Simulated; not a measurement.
Input file of a DFT run on RaIr3 with the program:

```yaml
crystal:
  lattice:
    - [4.542436052, 0.0, 0.0]
    - [0.0, 4.542436052, 0.0]
    - [0.0, 0.0, 4.542436052]
  atoms:
    - { symbol: Ra, position: [0.0, 0.0, 0.0] }
    - { symbol: Ir, position: [0.0, 0.5, 0.5] }
    - { symbol: Ir, position: [0.5, 0.5, 0.0] }
    - { symbol: Ir, position: [0.5, 0.0, 0.5] }
basis:
  ecutwfc: 600
  ecutrho_ratio: 5
kpoints:
  mp_grid: { grid: [8, 8, 8] }
hamiltonian:
  xc: pbesol
scf:
  occupations: { method: gaussian, width: 0.05 }
output:
  forces: true
  stress: true
  eigenvalues: true
```

Launched as:
```sh
dft run input.yaml --threads 4 --pin off --max-ram 4096MiB --backend cpu --events-out ev --progress --plain --runs-dir out
```

The start was a prototype's sites filled with these elements, not a measured cell.

**Question.** What will the run give?

**Answer.** Pressure -19.5 GPa, gap on the mesh zero (metallic) (PBEsol, scalar-relativistic).

Output, machine lines left out:

```
Pseudopotentials: kind: paw
Pseudopotential: Ra, paw, valence charge 20, recommended cutoff 540 eV (normal), Ra.paw
Pseudopotential: Ir, paw, valence charge 17, recommended cutoff 420 eV (normal), Ir.paw
Crystal: 4 atoms, lattice volume = 93.727 Å³
Basis set: ecut = 600 eV, 3119 PW (Γ), exchange–correlation on 90×90×90 points (8 copies of the dense FFT grid, shifted against one another)
Bands: 43, of which v1, the nominal top of the filled ones, is band 36 counted from 1 (35 counted from 0)
Symmetry: 48 space group operations
Space group: Pm-3m (ITA 221), of the structure as read, at distance tolerance 4.5e-5 Å
k-points: 35 of 512
Initial density: superposition of atomic densities (chi_scale 0.1, normalization cell, long waves kept (reshape's long-wave potential 0.00 eV rms))
Initial wavefunctions: pseudopotential atomic-orbital guess
Functional: x = pbesol(κ = 0.804, μ = 0.12346), c = pbesol(β = 0.046)
```

SCF trace (energy estimate counted from the last row):
| iteration | ΔE (eV) | density residual (eV) |
| --- | --- | --- |
| 1 | -6.419 | 2.91e1 |
| 2 | -2.086 | 7.90e0 |
| 3 | -0.258 | 7.02e-1 |
| 4 | 8.7e-05 | 1.17e-2 |
| 5 | -6.6e-04 | 2.33e-3 |
| 6 | 5.0e-06 | 6.21e-5 |
| 7 | -2.0e-06 | 9.60e-6 |
| 8 | 0.000 | 6.95e-7 |
| 9 | 0.000 | 1.62e-8 |

```
SCF 1 converged in 9 iterations: F = -50576.614841 eV  dr2 = 1.62e-8
SCF converged after 9 iterations
Free energy (F): -50576.614841 eV
E sigma→0 (E₀):  -50576.610099 eV
Entropy (-TS):   -0.009483 eV (-2.371 meV/atom)
Fermi energy:    15.120694 eV
--- Per-component energies (eV) ---
  E_band       = -1102.107934
  E_kinetic    = 2186.014958
  E_local      = -6985.106069  (includes V_loc(G=0)·N_el)
  E_nonlocal   = 723.322301
  E_hartree    = 2591.699830
  E_xc         = -1383.292390
  E_vxc        = -1081.290256  (∫ρ·V_xc dr)
  E_paw        = -38527.811595  (= ΣΔE_a)
  E_vpaw       = -1128.451689  (= ΣTr[D̂ρ^β])
  E_aug_tail   = 0.000181  (compensation charges beyond the density's cutoff)
  E_ewald      = -9182.446643
  E_core_change = 1.014069  (= ΣΔE_core)
  E_smearing   = -0.009483  (= −TS)
--- Forces (eV/Å), atoms counted from 1 ---
  atom   1  Ra     0.00000000     0.00000000     0.00000000
  atom   2  Ir     0.00000000     0.00000000     0.00000000
  atom   3  Ir     0.00000000     0.00000000     0.00000000
  atom   4  Ir     0.00000000     0.00000000     0.00000000
--- Stress (GPa, compression-positive) ---
      -19.536460       0.000000       0.000000
        0.000000     -19.536460       0.000000
        0.000000       0.000000     -19.536460
  P = ⅓ Tr σ = -19.5365 GPa (-195.365 kbar)
```

No spin–orbit coupling, a notable omission for heavy elements.

Time and hardware: of two timed runs behind this (PBEsol single point; inputs of 4 atoms), the shorter needed 10 s of wall time and the longer 35 s, on 4 threads (processor not recorded). The program was a development build.
